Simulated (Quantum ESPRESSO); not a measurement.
## SiPO3F3 (finding a planted mistake in a log)

Simulated, not a measurement. The program is pw.x of Quantum ESPRESSO 7.5 (plane-wave density functional theory). The cell is made up: 8 atoms on a quartz lattice with one site empty, with randomly drawn elements, strain and displacements, not relaxed. PseudoDojo standard norm-conserving files (v0.5 for PBE, v0.4.1 for LDA and PBEsol) set the functional; there is no spin polarisation, spin-orbit coupling or dispersion term, and the masses in the input are unused placeholders.

Intended input:

```
&control calculation='scf', pseudo_dir='./dojo.nc.sr.pbe.v0_5.standard.upf', outdir='./o', disk_io='low', tprnfor=.true., tstress=.true. /
&system ibrav=0, nat=8, ntyp=4, nbnd=30, ecutwfc=84.00895049, nosym=.true., tot_charge=0,
 occupations='smearing', smearing='fd', degauss=0.0018374661
/
&electrons conv_thr=7.350e-09, electron_maxstep=60, /
ATOMIC_SPECIES
F 1.0 F.upf
O 1.0 O.upf
P 1.0 P.upf
Si 1.0 Si.upf
CELL_PARAMETERS angstrom
4.9891 0.0 0.0
-2.4946 4.3207 0.0
0.0 0.0 5.4761
ATOMIC_POSITIONS angstrom
Si 2.3233 0.0228 3.6858
P -1.0924 1.961 1.7286
O 1.3765 1.1433 4.3342
F 3.2498 0.6338 2.4816
F 2.7205 2.5373 0.6881
O 0.2648 1.7914 1.2299
O -1.1816 3.2218 3.0293
F 0.73 3.6702 4.8763
K_POINTS automatic
5 5 4 1 1 1
```

The log is shortened where brackets say so; the opening notice, blank lines, dates and the lines on written files are dropped, and the path of the files is cut. It prints rydbergs, bohrs and kilobars, and counts compression as positive stress. Where no state is partly filled, the Fermi energy that it prints is only some level between the filled and the empty states on the mesh, and need not lie in the true gap.

Log of the intended run:

```
     Program PWSCF v.7.5
     Parallel version (MPI & OpenMP), running on       4 processor cores
     Number of MPI processes:                 4
     Threads/MPI process:                     1
     [start-up lines left out]
     bravais-lattice index     =            0
     lattice parameter (alat)  =       9.4280  a.u.
     unit-cell volume          =     796.6073 (a.u.)^3
     number of atoms/cell      =            8
     number of atomic types    =            4
     number of electrons       =        48.00
     number of Kohn-Sham states=           30
     kinetic-energy cutoff     =      84.0090  Ry
     charge density cutoff     =     336.0358  Ry
     scf convergence threshold =      7.3E-09
     mixing beta               =       0.7000
     number of iterations used =            8  plain     mixing
     Exchange-correlation= PBE
                           (   1   4   3   4   0   0   0)
     [axes and pseudopotential details left out]
   Cartesian axes
     site n.     atom                  positions (alat units)
         1        Si     tau(   1) = (   0.4656752   0.0045700   0.7387705  )
         2        P      tau(   2) = (  -0.2189573   0.3930569   0.3464753  )
         3        O      tau(   3) = (   0.2759015   0.2291596   0.8687338  )
         4        F      tau(   4) = (   0.6513800   0.1270369   0.4974043  )
         5        F      tau(   5) = (   0.5452887   0.5085687   0.1379207  )
         6        O      tau(   6) = (   0.0530757   0.3590628   0.2465174  )
         7        O      tau(   7) = (  -0.2368363   0.6457678   0.6071837  )
         8        F      tau(   8) = (   0.1463190   0.7356437   0.9773907  )
     number of k points=    50  Fermi-Dirac smearing, width (Ry)=  0.0018
                       cart. coord. in units 2pi/alat
        k(    1) = (   0.1000000   0.1732057   0.1138835), wk =   0.0400000
        k(    2) = (   0.1000000   0.1732057   0.3416505), wk =   0.0400000
     [further k points left out]
     Dense  grid:    82897 G-vectors     FFT dimensions: (  60,  60,  64)
     Estimated max dynamical RAM per process >     167.35 MB
     Estimated total dynamical RAM >     608.67 MB
     Initial potential from superposition of free atoms
     starting charge      47.9992, renormalised to      48.0000
     Starting wfcs are   32 randomized atomic wfcs
     total cpu time spent up to now is        3.2 secs
     per-process dynamical memory:   126.8 Mb
     Self-consistent Calculation
     iteration #  1     ecut=    84.01 Ry     beta= 0.70
     Davidson diagonalization with overlap
     ethr =  1.00E-02,  avg # of iterations =  3.0
     total cpu time spent up to now is        8.5 secs
     total energy              =    -268.43092926 Ry
     estimated scf accuracy    <       2.31162251 Ry
     iteration #  2     ecut=    84.01 Ry     beta= 0.70
     Davidson diagonalization with overlap
     ethr =  4.82E-03,  avg # of iterations =  3.4
     total cpu time spent up to now is       14.1 secs
     total energy              =    -267.46167773 Ry
     estimated scf accuracy    <      10.36223307 Ry
     [iterations 3 to 12 left out]
     iteration # 13     ecut=    84.01 Ry     beta= 0.70
     Davidson diagonalization with overlap
     ethr =  7.34E-11,  avg # of iterations =  4.6
     total cpu time spent up to now is       59.3 secs
     total energy              =    -269.53904167 Ry
     estimated scf accuracy    <       0.00000008 Ry
     iteration # 14     ecut=    84.01 Ry     beta= 0.70
     Davidson diagonalization with overlap
     ethr =  7.34E-11,  avg # of iterations =  2.6
     total cpu time spent up to now is       63.0 secs
     End of self-consistent calculation
     [lines on levels left out]
     the Fermi energy is     2.8548 ev
!    total energy              =    -269.53904168 Ry
     estimated scf accuracy    <          7.7E-10 Ry
     smearing contrib. (-TS)   =      -0.00000000 Ry
     internal energy E=F+TS    =    -269.53904168 Ry
     The total energy is F=E-TS. E is the sum of the following terms:
     one-electron contribution =    -148.59837802 Ry
     hartree contribution      =      97.42270883 Ry
     xc contribution           =     -65.43525560 Ry
     ewald contribution        =    -152.92811689 Ry
     convergence has been achieved in  14 iterations
     Forces acting on atoms (cartesian axes, Ry/au):
     atom    1 type  4   force =    -0.17498143    0.00607052    0.25651244
     atom    2 type  3   force =     0.01615613    0.27832482   -0.00699522
     atom    3 type  2   force =     0.06469373   -0.05638775   -0.07764561
     atom    4 type  1   force =     0.05225792   -0.02093850   -0.07764184
     atom    5 type  1   force =     0.09598332   -0.06827058    0.10210491
     atom    6 type  2   force =    -0.03699638   -0.03778655    0.00607186
     atom    7 type  2   force =    -0.01611640   -0.13234204   -0.12936796
     atom    8 type  1   force =    -0.00099689    0.03133007   -0.07303859
     Total force =     0.514568     Total SCF correction =     0.000056
     Computing stress (Cartesian axis) and pressure
          total   stress  (Ry/bohr**3)                   (kbar)     P=      -31.00
  -0.00013859   0.00046379  -0.00056682          -20.39       68.23      -83.38
   0.00046379  -0.00015732  -0.00034460           68.23      -23.14      -50.69
  -0.00056682  -0.00034460  -0.00033624          -83.38      -50.69      -49.46
     init_run     :      2.54s CPU      2.65s WALL (       1 calls)
     electrons    :     59.26s CPU     59.80s WALL (       1 calls)
     forces       :      0.81s CPU      0.83s WALL (       1 calls)
     stress       :      2.70s CPU      2.70s WALL (       1 calls)
     [timing details left out]
     PWSCF        :   1m 5.93s CPU   1m 6.63s WALL
     JOB DONE.
```

A second run was made from an input with one planted mistake. Its log:

```
     Program PWSCF v.7.5
     Parallel version (MPI & OpenMP), running on       4 processor cores
     Number of MPI processes:                 4
     Threads/MPI process:                     1
     [start-up lines left out]
     bravais-lattice index     =            0
     lattice parameter (alat)  =       9.4280  a.u.
     unit-cell volume          =     796.6073 (a.u.)^3
     number of atoms/cell      =            8
     number of atomic types    =            4
     number of electrons       =        48.00
     number of Kohn-Sham states=           30
     kinetic-energy cutoff     =      84.0090  Ry
     charge density cutoff     =     336.0358  Ry
     scf convergence threshold =      7.3E-09
     mixing beta               =       0.7000
     number of iterations used =            8  plain     mixing
     Exchange-correlation= SLA  PW   NOGX NOGC
                           (   1   4   0   0   0   0   0)
     [axes and pseudopotential details left out]
   Cartesian axes
     site n.     atom                  positions (alat units)
         1        Si     tau(   1) = (   0.4656752   0.0045700   0.7387705  )
         2        P      tau(   2) = (  -0.2189573   0.3930569   0.3464753  )
         3        O      tau(   3) = (   0.2759015   0.2291596   0.8687338  )
         4        F      tau(   4) = (   0.6513800   0.1270369   0.4974043  )
         5        F      tau(   5) = (   0.5452887   0.5085687   0.1379207  )
         6        O      tau(   6) = (   0.0530757   0.3590628   0.2465174  )
         7        O      tau(   7) = (  -0.2368363   0.6457678   0.6071837  )
         8        F      tau(   8) = (   0.1463190   0.7356437   0.9773907  )
     number of k points=    50  Fermi-Dirac smearing, width (Ry)=  0.0018
                       cart. coord. in units 2pi/alat
        k(    1) = (   0.1000000   0.1732057   0.1138835), wk =   0.0400000
        k(    2) = (   0.1000000   0.1732057   0.3416505), wk =   0.0400000
     [further k points left out]
     Dense  grid:    82897 G-vectors     FFT dimensions: (  60,  60,  64)
     Estimated max dynamical RAM per process >     167.35 MB
     Estimated total dynamical RAM >     608.67 MB
     Initial potential from superposition of free atoms
     starting charge      47.9993, renormalised to      48.0000
     Starting wfcs are   32 randomized atomic wfcs
     total cpu time spent up to now is        2.7 secs
     per-process dynamical memory:   126.9 Mb
     Self-consistent Calculation
     iteration #  1     ecut=    84.01 Ry     beta= 0.70
     Davidson diagonalization with overlap
     ethr =  1.00E-02,  avg # of iterations =  3.0
     total cpu time spent up to now is        7.6 secs
     total energy              =    -267.91038872 Ry
     estimated scf accuracy    <       2.25101763 Ry
     iteration #  2     ecut=    84.01 Ry     beta= 0.70
     Davidson diagonalization with overlap
     ethr =  4.69E-03,  avg # of iterations =  3.3
     total cpu time spent up to now is       12.5 secs
     total energy              =    -266.92264841 Ry
     estimated scf accuracy    <      10.58275932 Ry
     [iterations 3 to 12 left out]
     iteration # 13     ecut=    84.01 Ry     beta= 0.70
     Davidson diagonalization with overlap
     ethr =  2.45E-10,  avg # of iterations =  3.8
     total cpu time spent up to now is       56.5 secs
     total energy              =    -269.00948049 Ry
     estimated scf accuracy    <       0.00000010 Ry
     iteration # 14     ecut=    84.01 Ry     beta= 0.70
     Davidson diagonalization with overlap
     ethr =  2.03E-10,  avg # of iterations =  2.0
     total cpu time spent up to now is       60.0 secs
     End of self-consistent calculation
     [lines on levels left out]
     the Fermi energy is     2.4394 ev
!    total energy              =    -269.00948050 Ry
     estimated scf accuracy    <          1.7E-09 Ry
     smearing contrib. (-TS)   =      -0.00000000 Ry
     internal energy E=F+TS    =    -269.00948050 Ry
     The total energy is F=E-TS. E is the sum of the following terms:
     one-electron contribution =    -148.54643427 Ry
     hartree contribution      =      96.56375016 Ry
     xc contribution           =     -64.09867950 Ry
     ewald contribution        =    -152.92811689 Ry
     convergence has been achieved in  14 iterations
     Forces acting on atoms (cartesian axes, Ry/au):
     atom    1 type  4   force =    -0.17492378    0.00572248    0.25538850
     atom    2 type  3   force =     0.02271174    0.27307503   -0.01231772
     atom    3 type  2   force =     0.07925537   -0.06905467   -0.08362495
     atom    4 type  1   force =     0.04657758   -0.01084441   -0.06978469
     atom    5 type  1   force =     0.10615468   -0.07736952    0.11386655
     atom    6 type  2   force =    -0.06535257   -0.03080272    0.01510579
     atom    7 type  2   force =    -0.00012378   -0.12666378   -0.13114879
     atom    8 type  1   force =    -0.01429924    0.03593757   -0.08748468
     Total force =     0.523788     Total SCF correction =     0.000090
     Computing stress (Cartesian axis) and pressure
          total   stress  (Ry/bohr**3)                   (kbar)     P=      -94.75
  -0.00060994   0.00047229  -0.00054584          -89.73       69.48      -80.30
   0.00047229  -0.00056562  -0.00033240           69.48      -83.21      -48.90
  -0.00054584  -0.00033240  -0.00075675          -80.30      -48.90     -111.32
     init_run     :      2.48s CPU      2.58s WALL (       1 calls)
     electrons    :     57.00s CPU     57.30s WALL (       1 calls)
     forces       :      0.74s CPU      0.74s WALL (       1 calls)
     stress       :      2.52s CPU      2.52s WALL (       1 calls)
     [timing details left out]
     PWSCF        :   1m 2.85s CPU   1m 3.28s WALL
     JOB DONE.
```

Question: what was wrong in the second input?

Answer: the files are those of another functional. The input lines that differ, file-writing options aside:

```
- &control calculation='scf', pseudo_dir='./dojo.nc.sr.pbe.v0_5.standard.upf', outdir='./o', disk_io='low', tprnfor=.true., tstress=.true. /
+ &control calculation='scf', pseudo_dir='./dojo.nc.sr.lda.v0_4_1.standard.upf', outdir='./o', disk_io='low', tprnfor=.true., tstress=.true. /
```

|  | intended run | run with the mistake |
| --- | --- | --- |
| free energy (eV) | -3667.265 | -3660.060 |
| smearing term -TS (eV) | 0.0000 | 0.0000 |
| pressure (GPa) | -3.10 | -9.48 |
| largest force component (eV/Å) | 7.156 | 7.021 |
| largest change of a force component (eV/Å) |  | 0.729 |
| iterations | 14 | 14 |

For scale, a rerun of the intended cell at 1437 eV and a 7 x 7 x 6 mesh moved values by no more than 0.003 eV in energy, 0.03 GPa in stress and 0.002 eV/Å in force. Files of another functional have another zero of energy, so the energy change says nothing on stability.